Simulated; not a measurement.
LaTiO2F in space group P4/mmm (No. 123; La on 1d, Ti on 1a, O on 2f, F on 1b) under volume change, DFT-PBEsol with PAW potentials, shape and atoms relaxed at each volume.

```csv
V (Å³/atom),E − E(relaxed) (meV/atom),P (GPa)
11.287,61.5,19.26
11.659,25.8,11.74
12.031,6.1,5.38
12.403,0.0,0.00
12.776,5.5,-4.56
13.148,?,?
13.520,?,?
```

Q: Complete the blanks.

A: 
- 13.520, E − E(relaxed) (meV/atom): 44.1
- 13.520, P (GPa): -11.67
- 13.148, E − E(relaxed) (meV/atom): 20.6
- 13.148, P (GPa): -8.42

Q: What does a third-order Birch–Murnaghan fit give for V₀, B₀ and B′?

A: V₀ = 12.40 Å³/atom, B₀ = 165 GPa, B′ = 4.5.

The start of the workflow was typed in or built on a structure type; neither database checked (COD, Materials Project) lists it. Its standing as an ambient phase is unchecked. The PBEsol relaxation kept the symmetry of its start. At this level the phase is dynamically unstable (imaginary phonons). The workflow began spin-polarised and lost its moments. The cell computed holds one magnetic atom, so no antiferromagnetic order was within reach. Scalar-relativistic: spin–orbit coupling is off unless named, which matters more the heavier the elements.

Potentials: the earlier of the program's two PAW sets. The files were generated under PBE; for other functionals the program regenerates the frozen cores, and for LDA and PBEsol the local potential too.
